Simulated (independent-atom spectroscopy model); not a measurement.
## Cs₃AlF₆: electron backscattering and penetration

Material: Cs₃AlF₆, density 4.424 g/cm³ (from a cell in the Crystallography Open Database). Simulated by single-scattering Monte Carlo in a thick homogeneous target (6000 tracks per energy, so values carry statistical noise): Dirac partial-wave elastic cross sections of free atoms and continuous slowing down by the Joy-Luo formula, without straggling or secondary electrons. Tracks are followed down to 3 % of the beam energy or 100 eV, whichever is larger.

Beam tilt 60° from the normal.

```
beam (keV)  backscatter coefficient  mean exit energy / beam energy  depth holding 99 % of tracks (nm)  median deposition depth (nm)  radius holding 90 % of exits (nm)
         7                     0.52                            0.77                                370                            87                                220
        20                     0.54                            0.79                               1900                           500                               1200
        50                     0.54                            0.80                               8900                          2400                               5100
```

Run: 2.2 s of CPU time on 1 thread of Intel(R) Xeon(R) Processor @ 2.60GHz (shared host), peak memory 0.87 GiB.
